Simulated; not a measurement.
BeSe (NiAs type, P6_3/mmc) at seven volumes, plane-wave PAW LDA, shape and atoms relaxed at each. One row is withheld.

| V (Å³/atom) | P (GPa) | gap on the k-mesh (eV) |
|---|---|---|
| 12.830 | 11.30 | 0.41 |
| 13.253 | ? | ? |
| 13.676 | 3.22 | 0.47 |
| 14.099 | 0.00 | 0.49 |
| 14.522 | -2.77 | 0.52 |
| 14.945 | -5.17 | 0.53 |
| 15.368 | -7.23 | 0.55 |

Q: Fit the shown pressures and predict the withheld one.

A: Third-order Birch–Murnaghan: P = (3/2)B₀(x^(7/2) − x^(5/2))[1 + (3/4)(B′ − 4)(x − 1)] with x = (V₀/V)^(2/3). Least squares on the six rows gives V₀ = 14.099 Å³/atom, B₀ = 99.46 GPa, B′ = 3.94. At V = 13.253, x = 1.0421 and P = 6.95 GPa. The run itself gave 6.95 GPa.

Q: Do the same for the gap.

A: A parabola in y = ln(V/V₀) gives E_g = 0.49 + (0.8)y + (-1)y² eV; at y = -0.0619 that is 0.44 eV. The run gave 0.44 eV.

This is a known high-pressure phase of the composition, computed here at the pressures in the table, without temperature. The cell was relaxed with LDA under the symmetry of its start. At this level the phase is dynamically unstable at zero pressure (imaginary phonons). Scalar-relativistic: spin–orbit coupling is off unless named, which matters more the heavier the elements.

Potentials: the later of the program's two PAW sets.
